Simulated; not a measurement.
**RaSe: what a change of element does**

All numbers are results of PBEsol, scalar-relativistic (spin polarisation where moments were expected) in a plane-wave PAW code at 600 eV, Gaussian smearing of 0.05 eV, not measurements.

RaSe was relaxed to zero pressure in the WC-type structure, built from a prototype.

It takes space group P-6m2 (No. 187, hexagonal). Conventional cell: a = 4.575 Å, b = 4.575 Å, c = 4.172 Å, α = 90.00°, β = 90.00°, γ = 120.00°. Ra (site symmetry -6m2) has 6 Se at 3.37 Å as nearest neighbours. Se (site symmetry -6m2) is surrounded by 6 Ra at 3.37 Å. Neighbours are those within 15 % of a site's shortest distance, so a longer bond may be listed from one end only.

Results for RaSe: a (Å) 4.575, c (Å) 4.172, V (Å³/atom) 37.82, shortest unlike bond (Å) 3.37, gap (eV) 1.61, B0 (GPa) 34, E_f (eV/atom) -1.80.

All Se is replaced by Te and the cell relaxed again in the same space group. What comes out?

RaTe: a (Å) 4.845, c (Å) 4.453, V (Å³/atom) 45.27, shortest unlike bond (Å) 3.58, gap (eV) 1.45, B0 (GPa) 28, E_f (eV/atom) -1.55.

The volume changes by +19.7 %, or +6.2 % in mean length, and the shortest unlike bond by 0.21 Å. The bulk modulus goes from 34.4 to 27.8 GPa, as V^−1.2: with like bonding the larger cell is the softer. The formation energy moves by 0.25 eV/atom, so RaSe is the more strongly bound against its own elements. That goes with its larger difference in electronegativity (Pauling: Se 2.55, Te 2.10, Ra 0.90). For Se, Te the 2 valence electrons of Ra just fill the anion's shell; these members are gapped.

Whether RaSe and RaTe form in this structure isn't claimed. The heavy elements are treated without spin–orbit coupling. All functionals run on datasets generated with PBE. The gaps are differences of one-electron levels. E_f is the formation energy from the elements run alike, at 0 K, without zero-point energy or dispersion between the molecules, chains or layers of the solid elements; it is good to about 0.01 eV/atom as a calculation.

All runs used the PAW datasets of the set soft_2.

Wall-clock times with 2 atoms in the input, where recorded: PBEsol fixed-volume relaxation (8 runs), 6 to 16 s each; PBEsol single point (2 runs), 17 to 20 s each. They ran on 4 threads of Arm Neoverse V1 (where recorded). This isn't a like-for-like benchmark. Some hosts were shared, so the times are rough. The program was a development build.
